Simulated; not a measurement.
Sc2GaS: competing structures

These are results of an electronic-structure code, DFT PBE, scalar-relativistic, plane waves, PAW, not measurements. Settings: cutoff 420 eV, Γ-centred meshes spaced at most about 0.3 Å⁻¹, and about 0.25 Å⁻¹ or finer for metals (2π included), Gaussian smearing. No spin polarisation.

Energies over the elements count from the elements' standard structures at the same level, with no fitted energy shifts.

These are static total energies at zero pressure. The comparison covers the computed candidates alone. For metals, differences of a few meV/atom aren't resolved. In P4/mmm at 18.2 Å³/atom, P-6m2, P4/mmm at 18.6 Å³/atom, P-4m2, P4/mmm at 25.1 Å³/atom and others an odd number of electrons in the primitive cell allows no gap without spin; a larger cell or a magnetic state could open one. A magnetic state wasn't ruled out in cells without spin, among them P4/mmm at 18.2 Å³/atom, P-6m2, P4/mmm at 18.6 Å³/atom, P-4m2, P4/mmm at 25.1 Å³/atom and others. The reference form of S is held partly by dispersion forces, which this level lacks.

Invented guesses were relaxed alike, and ends that match in structure were merged. ΔE counts from the first row. Coordination counts Ga or Sc atoms around S (for each partner element, those within 1.25 times its shortest distance or 1.15 times the sum of covalent radii, where it is the nearest in units of that sum or under 1.3). The ends were matched against large subsets of the Crystallography Open Database and the Materials Project, so a missing match doesn't prove that a structure is unreported.

| # | reached from | type and space group | atoms | Å³/atom | coordination | ΔE (meV/atom) | gap on mesh (eV) | in databases |
| --- | --- | --- | --- | --- | --- | --- | --- | --- |
| 1 | Al2CoRu type (P4/mmm) | P4/mmm (No. 123) | 4 | 18.2 | S 8 | 0 | 0.00 | no match |
| 2 | random cell | P-6m2 (No. 187) | 4 | 24.2 | S 5 | 165 | 0.00 | no match |
| 3 | TiAgHg2 type (P4/mmm) | P4/mmm (No. 123) | 4 | 18.6 | S 8 | 166 | 0.00 | no match |
| 4 | ZnCdS2 type (P-4m2) | P-4m2 (No. 115) | 4 | 24.7 | S 4 | 338 | 0.00 | no match |
| 5 | random cell | P4/mmm (No. 123) | 4 | 25.1 | S 4 | 488 | 0.00 | no match |
| 6 | random cell | P4/mmm (No. 123) | 4 | 22.9 | S 4 | 538 | 0.00 | no match |
| 7 | random cell | P6/mmm (No. 191) | 4 | 26.9 | S 2 | 1279 | 0.00 | no match |

The lowest: Space group P4/mmm (No. 123), tetragonal, a = 3.171 Å, c = 7.238 Å. Sc has 4 S at 2.78 Å, 4 Ga at 2.98 Å and 5 Sc at 3.17–3.30 Å; Ga is surrounded by 8 Sc at 2.98 Å, 4 Ga at 3.17 Å and 2 S at 3.62 Å; around S lie 8 Sc at 2.78 Å, 4 S at 3.17 Å and 2 Ga at 3.62 Å. Its energy over the elements is −0.97 eV/atom. Whether it is stable depends on the other phases of the system, which aren't compared here. An observed structure of this formula, if there is one, may be missing.

```
Sc Ga S
1.0
     3.17065    0.00000    0.00000
     0.00000    3.17065    0.00000
     0.00000    0.00000    7.23816
Sc Ga S
2 1 1
Direct
  0.00000 0.00000 0.77220
  0.00000 0.00000 0.22780
  0.50000 0.50000 0.50000
  0.50000 0.50000 0.00000
```

The second: Space group P-6m2 (No. 187), hexagonal, a = 4.589 Å, c = 5.311 Å. Around Sc on its first site lie 3 S at 2.65 Å and 2 Ga at 2.66 Å; Sc on its second site is surrounded by 3 Ga at 2.65 Å and 2 S at 2.66 Å; Ga is surrounded by 5 Sc at 2.65–2.66 Å; around S lie 5 Sc at 2.65–2.66 Å. Counting Ga or Sc atoms around S, the first has S 8 and the second has S 5. Cells relaxed within their symmetry can be saddle points. Some types were kept out of the candidates beforehand, so the set may lack a known form.
